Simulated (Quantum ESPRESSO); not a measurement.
**Rb$_{2}$NaAlF$_{6}$ (changed cell): field gradients at the nuclei**

```xyz
10
Lattice="0.0000 4.2669 4.1401 4.2669 0.0000 4.1401 4.2669 4.2669 0.0000" Properties=species:S:1:pos:R:3 pbc="T T T"
Rb     6.4003     6.4003     6.2102
Rb     2.1334     2.1334     2.0701
Na     4.2669     4.2669     4.1401
Al     0.0000     0.0000     0.0000
F      1.8534     4.2669     4.1401
F      6.6803     4.2669     4.1401
F      4.2669     1.8534     4.1401
F      4.2669     6.6803     4.1401
F      4.2669     4.2669     1.8398
F      4.2669     4.2669     6.4405
```
The cell was made here from a computed Materials Project entry: strained by -2 % along the cube axis and by +1 % across it, atoms relaxed (PBE without dispersion, pw.x of a modified build of Quantum ESPRESSO, symmetry kept). The parent is Rb2NaAlF6 in Fm-3m; whether this form has been observed was not checked. Stability against distortions was not tested.

Convention: |Vzz| is the largest principal value, η_Q = (Vxx − Vyy)/Vzz, |C_Q| = |eQVzz/h|. Cores are frozen. Against all-electron runs on small test molecules, this scheme's |Vzz| missed by −7 % on Al, −6 to +4 % (−29 % in KF) on F. Na had no test against all-electron runs.

Quadrupole moments taken as inputs (sizes, barn, from the tables of PySCF and pymatgen): ⁸⁵Rb 0.276, ²³Na 0.104, ²⁷Al 0.1466.

Q: What do the calculations give at each independent site (field gradients by PBE PAW (JTH datasets; density from pw.x of Quantum ESPRESSO, gradients reconstructed from it by a script), 30 Ha, k-mesh 5×5×5 through Γ)?

A: 
```json
[
 {"site": "Rb (atoms 1, 2)", "site symmetry": "-4m2", "Vzz (a.u.)": "under 0.02", "η_Q": "–", "∣C_Q∣ (MHz)": "under 1.3 (⁸⁵Rb)"},
 {"site": "Na (atom 3)", "site symmetry": "4/mmm", "Vzz (a.u.)": "-0.061", "η_Q": "0.00", "∣C_Q∣ (MHz)": "1.50 (²³Na)"},
 {"site": "Al (atom 4)", "site symmetry": "4/mmm", "Vzz (a.u.)": "-0.025", "η_Q": "0.00", "∣C_Q∣ (MHz)": "0.87 (²⁷Al)"},
 {"site": "F1 (atoms 5, 6, 7, 8)", "site symmetry": "m2m", "Vzz (a.u.)": "0.725", "η_Q": "0.04", "∣C_Q∣ (MHz)": "–"},
 {"site": "F2 (atoms 9, 10)", "site symmetry": "4mm", "Vzz (a.u.)": "0.718", "η_Q": "0.00", "∣C_Q∣ (MHz)": "–"}
]
```
